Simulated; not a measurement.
Data sheet: MnTlCl3 (DFT)

MnTlCl3:
```xyz
10
Lattice="0.0000 5.0028 5.0028 5.0028 0.0000 5.0028 5.0028 5.0028 0.0000" Properties=species:S:1:pos:R:3 pbc="T T T"
Mn     0.0000     0.0000     0.0000
Tl     7.5042     7.5042     7.5042
Cl     7.5042     5.0028     5.0028
Cl     5.0028     2.5014     5.0028
Cl     5.0028     5.0028     2.5014
Mn     5.0028     5.0028     5.0028
Tl     2.5014     2.5014     2.5014
Cl     2.5014     5.0028     5.0028
Cl     5.0028     7.5042     5.0028
Cl     5.0028     5.0028     7.5042
```
The run is spin-polarised; directions of the spins, atom by atom: ↑ 0 0 0 0 ↓ 0 0 0 0.

Space group Pm-3m (No. 221), cubic perovskite; conventional cell a = b = c = 5.003 Å, α = β = γ = 90.00°.

Method: DFT-r²SCAN with PAW potentials. Structure relaxed to zero pressure with the same functional. Other levels are named where they apply.

**Cell and energy**

```
Item                                                          Result
-----------------------------------------------------  -------------
Volume per atom                                             25.04 Å³
Density                                                   4.85 g/cm³
Formation energy from the elements (no fitted shifts)  -1.41 eV/atom
```

**Electronic structure**

```
Property                                                Result
-----------------------  -------------------------------------
Band gap                                      3.67 eV (direct)
Valence-band maximum                                      at L
Conduction-band minimum            at L (4 equivalent valleys)
Electron effective mass  0.96, 0.96, 1.1 mₑ (principal values)
```

**Magnetism**

```
Property                    Value
--------------  -----------------
Magnetic order  antiferromagnetic
Net moment       0.00 μB per atom
```

**Mechanics**

```
Item                                  Result
----------------------------------  --------
Bulk modulus (Birch–Murnaghan fit)  39.2 GPa
Pressure derivative B′                   4.5
```

**Charges**

```
Quantity                                Value
-------------  ------------------------------
Bader charges  Mn +1.44, Tl +0.81, Cl -0.75 e
```

The first step of the workflow began from a Materials Project structure, measured or hypothetical; the Crystallography Open Database copy checked does not list it. Whether it is the stable phase at ambient conditions was not checked. The cell was relaxed with r²SCAN under the symmetry of its start, as lowered by the spin order; its stability against distortions is not shown here. The final state is antiferromagnetic, chosen from 4 collinear starts compared on coarse meshes (ties went to the first, and starts can fall back to one state), not a proven ground state. Other orbital occupations within this spin state were not tried. No Hubbard U is applied. Point labels and valley counts follow the cell and symmetry of the run, lower than the named group. The references are the lowest solids computed at this level, not always the standard phases (solids in place of the gases). The manganese reference at this level is a Cmcm phase, not α-Mn. Scalar-relativistic: spin–orbit coupling is off unless named, which matters more the heavier the elements.

Potentials: the later of the program's two PAW sets.
